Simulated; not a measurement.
A: hypothetical WTe2 (rutile type, space group P4_2/mnm), a = 6.5963 Å, b = 6.5963 Å, c = 3.5772 Å, α = 90.00°, β = 90.00°, γ = 90.00°
B: ZnSnP₂ (chalcopyrite), a = b = 5.622 Å, c = 11.281 Å, α = β = γ = 90.00°
C: SnO$_{2}$ (rutile), a = b = 4.769 Å, c = 3.212 Å, α = β = γ = 90.00°

Scan: energy against volume (even scaling of the relaxed cell, symmetry kept). All come from one method, each on a k mesh of its own. All were relaxed with their symmetry unable to fall. Relaxed ZnSnP2 has the space group of a phase filed in the COD or a table of measured cells, and wasn't matched to it further. Spin-orbit coupling is left out. WTe2 is run without spin polarisation. WTe2 was placed on the rutile prototype; in this space group it isn't among the measured cells at hand, so it is a hypothetical phase, unless it forms under other conditions; the measured ambient cells at hand have space group No. 31.

Q: Order them by bulk modulus at fixed cell shape (fitted) (lowest first) at the level PBEsol (plane waves to 420 eV, PAW, scalar-relativistic).

A: B (73.0 GPa), A (100 GPa), C (195 GPa)

(A scan under strain: stresses follow from slopes of the energy per volume, elastic moduli from its curvatures.)
